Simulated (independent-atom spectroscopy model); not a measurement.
Simulated microprobe data: single-scattering Monte Carlo (8000 tracks, Dirac elastic cross sections, Joy-Luo stopping), k-ratios against notional pure-element standards, absorption on the way out, no fluorescence or Coster-Kronig feeding. H to Be give no line.

**Question.** At 15 keV and take-off angle 52.5° a compound of density 8.513 g/cm³ gives the k-ratios Dy Lα 0.342, Fe Kα 0.294, Ge Lα 0.270. It holds only these elements. What is its simplest formula?

**Answer.** The composition follows by iterating the matrix correction: DyFe₂Ge₂, with mass fractions Dy 38.7 %, Fe 26.6 %, Ge 34.6 %. The matrix corrections, mass fraction over k-ratio, are Dy 1.13, Fe 0.91, Ge 1.28; the escaping fractions of the generated X-rays are Dy 0.98, Fe 0.98, Ge 0.58.

Run: 0.68 s of CPU time on 1 thread of Intel(R) Xeon(R) Processor @ 2.60GHz (shared host), peak memory 0.87 GiB. The time includes the standards where they had not yet been cached.
